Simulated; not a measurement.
Given:

CdS:
```cif
data_Cd2S2
_chemical_formula_sum 'Cd2 S2'
_space_group_name_H-M_alt 'P 1'
_space_group_IT_number 1
_cell_length_a 4.12396
_cell_length_b 4.12396
_cell_length_c 6.70929
_cell_angle_alpha 90.000
_cell_angle_beta 90.000
_cell_angle_gamma 120.000
loop_
_space_group_symop_operation_xyz
  'x, y, z'
loop_
_atom_site_label
_atom_site_type_symbol
_atom_site_fract_x
_atom_site_fract_y
_atom_site_fract_z
_atom_site_occupancy
Cd1 Cd 0.66667 0.33333 0.00088 1
Cd2 Cd 0.33333 0.66667 0.50088 1
S1 S 0.66667 0.33333 0.62432 1
S2 S 0.33333 0.66667 0.12432 1
```

This is the PBEsol-relaxed structure.

Question: All from plane-wave PAW PBEsol, unless another level is named. Give the Born charges (a third of the trace).

Answer: Cd +2.14, S -2.14 e.

Question: Next, the electronic dielectric constant ε∞ (DFPT)?

Answer: 6.23 (xx = yy), 6.37 (zz).

Space group P6_3mc (wurtzite). The PBEsol relaxation kept the symmetry of its start. Scalar-relativistic: spin–orbit coupling is off unless named, which matters more the heavier the elements.

Potentials: the later of the program's two PAW sets.
